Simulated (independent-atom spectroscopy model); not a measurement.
Simulated without chemical shifts from Dirac-Slater cross sections, dipole angular factors and TPP-2M paths; analyser transmission is flat. The TPP-2M gap parameter is set to 0, which shortens the paths if the solid is an insulator. Listed are full shells bound by more than 14 eV, with kinetic energy above 150 eV and area above 1 % of the strongest (a doublet is listed only if both partners pass the cuts on binding and kinetic energy, and then whole if its stronger partner passes 1 %); Auger lines and the 2s levels of N, O and F are left out, and shallow levels are bands in real solids. Conditions: photon energy 1486.7 eV, 60° between source and analyser; density 11.575 g/cm³.

**Question.** Every element of the compound shows at least one peak. Which elements are present, and in what ratio?

```
binding energy (eV)  relative intensity
               16.8                 2.4
               19.3                 1.2
               34.3                 1.2
               64.5                11.6
               83.1                 4.8
               99.9                99.2
              102.5                18.4
              104.0                77.9
              105.3                12.7
              127.0                 4.9
              196.0                13.4
              205.8                 6.5
              274.7                 5.4
              358.8               100.0
              378.2                67.0
              576.6                43.3
              680.2                14.0
              802.2                11.7
              836.0                75.0
              853.0                50.8
             1128.0                23.0
             1209.0                 9.0
```

In this model the signal per atom, relative to the largest, is 1.00 for the peak at 836.0, 0.667 for the peak at 358.8.

**Answer.** LaHg₂. Assignments: 16.8 La 5p3/2, 19.3 La 5p1/2, 34.3 La 5s, 64.5 Hg 5p3/2, 83.1 Hg 5p1/2, 99.9 Hg 4f7/2, 102.5 La 4d5/2, 104.0 Hg 4f5/2, 105.3 La 4d3/2, 127.0 Hg 5s, 196.0 La 4p3/2, 205.8 La 4p1/2, 274.7 La 4s, 358.8 Hg 4d5/2, 378.2 Hg 4d3/2, 576.6 Hg 4p3/2, 680.2 Hg 4p1/2, 802.2 Hg 4s, 836.0 La 3d5/2, 853.0 La 3d3/2, 1128.0 La 3p3/2, 1209.0 La 3p1/2. Intensity over signal per atom gives La 75.0/1.00 ≈ 75, Hg 100.0/0.667 ≈ 150, in the ratio 1 : 2.
